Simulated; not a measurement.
AlB₂:
```cif
data_AlB2
_chemical_formula_sum 'Al1 B2'
_space_group_name_H-M_alt 'P6/mmm'
_space_group_IT_number 191
_space_group_name_Hall '-P 6 2'
_cell_length_a 2.97448
_cell_length_b 2.97448
_cell_length_c 3.22862
_cell_angle_alpha 90.000
_cell_angle_beta 90.000
_cell_angle_gamma 120.000
loop_
_atom_site_label
_atom_site_type_symbol
_atom_site_symmetry_multiplicity
_atom_site_Wyckoff_symbol
_atom_site_fract_x
_atom_site_fract_y
_atom_site_fract_z
_atom_site_occupancy
Al1 Al 1 a 0.00000 0.00000 0.00000 1
B1 B 2 d 0.33333 0.66667 0.50000 1
```

Relaxed at zero pressure with LDA in a plane-wave PAW code.

Question: The volume is lowered by 9 % and shape and atoms relax at that volume. What pressure results, and how do the axes share the change?

Answer: 21.9 GPa; a -2.6 %, b -2.6 %, c -4.1 %; the energy rises by 47 meV/atom.

Question: Give the new structure.

Answer: 
Space group P6/mmm (No. 191); a = b = 2.897 Å, c = 3.097 Å, α = β = 90.00°, γ = 120.00°

```tsv
atom	site	symmetry	x	y	z
Al	1a	6/mmm	0.0000	0.0000	0.0000
B	2d	-6m2	0.3333	0.6667	0.5000
```

The phase is kept; no other phase was compared at this pressure.

The LDA relaxation kept the symmetry of its start; of distortions, only those at the zone centre were tested.

Potentials: the later of the program's two PAW sets.
